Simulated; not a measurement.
B2Ir, first-principles data

B2Ir:
```
B2Ir
1.0
    3.06133     0.00000     0.00000
   -1.53066     2.65119     0.00000
    0.00000     0.00000     7.02068
Ir B
2 4
Direct
  0.66667   0.33333   0.75000
  0.33333   0.66667   0.25000
  0.66667   0.33333   0.44035
  0.33333   0.66667   0.55965
  0.33333   0.66667   0.94035
  0.66667   0.33333   0.05965
```

Space group P6_3/mmc (No. 194); conventional cell a = b = 3.0613 Å, c = 7.0207 Å, α = β = 90.00°, γ = 120.00°.

Method: r²SCAN in a plane-wave PAW code. The cell and atoms are relaxed at this level. Other levels are named where they apply.

Cell and energy:

```
Property                                                       Result
-----------------------------------------------------  --------------
Volume per atom                                               9.50 Å³
Density                                                   12.46 g/cm³
Formation energy from the elements (no fitted shifts)  -0.062 eV/atom
```

Electronic structure:

```
Property                                                                    Result
------------------------------------  --------------------------------------------
Electronic character                                             metallic (no gap)
Density of states at the Fermi level  0.36 states/eV per atom (mean over ±0.08 eV)
Gap with spin–orbit coupling                                       none (metallic)
```

Mechanics:

```
Item                                                                                         Result
--------------------------------------------  -----------------------------------------------------
Bulk modulus (Birch–Murnaghan fit)                                                          271 GPa
Pressure derivative B′                                                                          3.1
Elastic constants (relaxed ions, GPa)         C11 = 342, C12 = 201, C13 = 253, C33 = 756, C44 = 134
Mechanical stability                                         stable (all eigenvalues of C positive)
Hill bulk and shear moduli                                                          294 and 108 GPa
Young's modulus                                                                             290 GPa
Poisson's ratio                                                                                0.34
Debye temperature from the elastic constants                                                  465 K
```

Charges:

```
Quantity                     Value
-------------  -------------------
Bader charges  Ir -0.32, B +0.16 e
```

The start of the workflow was typed in or built on a structure type; neither database checked (COD, Materials Project) lists it. Whether it is the stable phase at ambient conditions was not checked. The cell was relaxed with r²SCAN under the symmetry of its start; whether a distortion lowers the energy is not shown. No spin polarisation was allowed. As this level gives no gap, shear constants depend on the k-mesh and smearing (Fermi–Dirac, 0.1 eV here). On the denser mesh and wider smearing of the elastic run this cell carries a stress of 0.6 GPa. The references are the lowest solids computed at this level, not always the standard phases. Scalar-relativistic: spin–orbit coupling is off unless named, which matters more the heavier the elements.

Potentials: the earlier of the program's two PAW sets. The files were generated under PBE; for other functionals the program regenerates the frozen cores, and for LDA and PBEsol the local potential too.
